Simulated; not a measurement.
MgZn2O3: relaxation step by step

The cell of MgZn2O3 is invented: random cell by space group and Wyckoff sites (P6/mmm, No. 191). Lengths were set from tabulated atomic sizes, so they are only a guess.

```yaml
crystal:
  lattice:
    - [3.73011, 0.00000, 0.00000]
    - [-1.86506, 3.23037, 0.00000]
    - [0.00000, 0.00000, 6.65782]
  atoms:
    - { symbol: Mg, position: [0.00000, 0.00000, 0.50000] }
    - { symbol: Zn, position: [0.00000, 0.00000, 0.79864] }
    - { symbol: Zn, position: [0.00000, 0.00000, 0.20136] }
    - { symbol: O, position: [0.33333, 0.66667, 0.00000] }
    - { symbol: O, position: [0.66667, 0.33333, 0.00000] }
    - { symbol: O, position: [0.00000, 0.00000, 0.00000] }
```

Computed with an electronic-structure code, DFT PBE, scalar-relativistic, plane waves, PAW. Cutoff 420 eV, Gaussian smearing, Γ-centred meshes. Cell and atoms relax first on a coarse mesh and then on a finer one. In between, the cell is made exact in the group found at 0.06 Å. In metals the finer mesh still leaves noise of several meV/atom or more. The steps can't lower the symmetry of their start.

Steps on the 6×6×4 mesh (6 atoms, 15 steps). The free energy counts from the last step; some steps are skipped; the plane-wave basis is renewed at times, which shifts energy and pressure.

```tsv
step	ΔF (meV/atom)	V (Å³/atom)	P (GPa)	largest force component (eV/Å)
1	2360.2	13.37	91.64	28.010
2	1183.1	14.18	52.96	10.569
3	660.2	14.96	32.76	4.771
4	358.3	15.75	18.30	1.702
5	207.7	16.48	8.10	0.454
6	156.1	16.96	0.93	0.078
7	153.7	16.93	-0.11	0.037
9	12.4	17.75	2.24	0.288
10	10.9	18.73	-0.75	0.242
11	6.5	18.48	0.05	0.034
12	6.3	18.46	0.00	0.002
13	0.1	18.46	0.13	0.002
14	0.1	18.47	0.00	0.003
15	0.0	18.47	0.01	0.003
```

The relaxed structure, after a last relaxation on the converged mesh:

```cif
data_structure
_symmetry_space_group_name_H-M 'P 1'
_symmetry_Int_Tables_number 1
_cell_length_a 3.8164
_cell_length_b 3.8164
_cell_length_c 8.7893
_cell_angle_alpha 90.000
_cell_angle_beta 90.000
_cell_angle_gamma 120.000
_cell_volume 110.87
loop_
_atom_site_label
_atom_site_type_symbol
_atom_site_fract_x
_atom_site_fract_y
_atom_site_fract_z
_atom_site_occupancy
Mg1 Mg 0.00000 0.00000 0.50000 1
Zn1 Zn 0.00000 0.00000 0.79005 1
Zn2 Zn 0.00000 0.00000 0.20995 1
O1 O 0.33333 0.66667 0.00000 1
O2 O 0.66667 0.33333 0.00000 1
O3 O 0.00000 0.00000 0.00000 1
```

The symmetry stays P6/mmm (No. 191). The volume per atom grows by 38.2 %, from 13.4 to 18.5 Å³. The shortest distance goes from 1.34 Å (Zn–O) to 1.85 Å (Zn–O). The ratio c/a of the conventional cell changes by a factor of 1.29. The energy falls by about 2.4 eV/atom (the start's value is from the coarse mesh). 

| Quantity | Value |
| --- | --- |
| Volume per atom | 18.5 Å³ |
| Density | 3.0 g/cm³ |
| Formation energy | +0.78 eV/atom |
| Gap on the 12×12×4 mesh of the 6-atom cell | 0 eV (a metal) |
| Net moment per atom | 0.14 μB |
| Moment by site | O 0.3 (×2) μB |

Formation energies are uncorrected and refer to the elements' standard structures at the same level (O₂ as a molecule).

The last run used collinear spin and Gaussian smearing of 0.10 eV. No dispersion correction is applied, so the spacing and binding between layers, chains or molecules are poorly described. The magnetic state reached may not be the lowest. Symmetry constrained the relaxation, so the result can be a saddle point. In all, the 3 runs took 5.5 min on 1 thread of AMD EPYC 7R43 64-Core Processor (Zen 3), with other jobs on the host. Another cell of MgZn2O3 relaxed alike but without spin, in P-3m1 (a Materials Project cell), lies 2.52 eV/atom lower, so this cell isn't the stable form at this level. Site moments count only spheres around the atoms; the net moment includes the space between them.
